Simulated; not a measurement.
A relaxed structure of Hf. Method: PBE (plane waves to 420 eV, PAW, scalar-relativistic).

```
CELL_PARAMETERS angstrom
      3.20399     0.00000     0.00000
     -1.60200     2.77474     0.00000
      0.00000     0.00000     5.06956
ATOMIC_POSITIONS crystal
  Hf 0.66667 0.33333 0.75000
  Hf 0.33333 0.66667 0.25000
```

**Question.** Determine the symmetry and give the standard cell with its independent sites.

**Answer.** Space group P6₃/mmc (No. 194); a = b = 3.2040 Å, c = 5.0696 Å, α = β = 90.00°, γ = 120.00°

| atom | site | symmetry | x | y | z |
|---|---|---|---|---|---|
| Hf | 2c | -6m2 | 0.3333 | 0.6667 | 0.2500 |

This is the hcp (Mg type).

**Question.** Give the shortest distances between elements (the closest pairs, up to four, under 3.6 Å).

**Answer.** Hf–Hf 3.14 Å.

```json
{
 "volume_per_atom": "22.53 Å³",
 "density": "13.15 g/cm³",
 "band_gap": "no gap (metallic)",
 "Density of states at the Fermi level": "about 0.68 states/eV/atom (0.05 eV Fermi–Dirac broadening, 17×17×9 k-mesh)"
}
```

No spin polarisation in the result.

The run could not lose the symmetry of its start.

It was reached from a disturbed copy of a I4/mmm (No. 139) cell (AFLOW prototype A_tI2_139_a (A_a)), against which it lies -0.15 eV/atom.
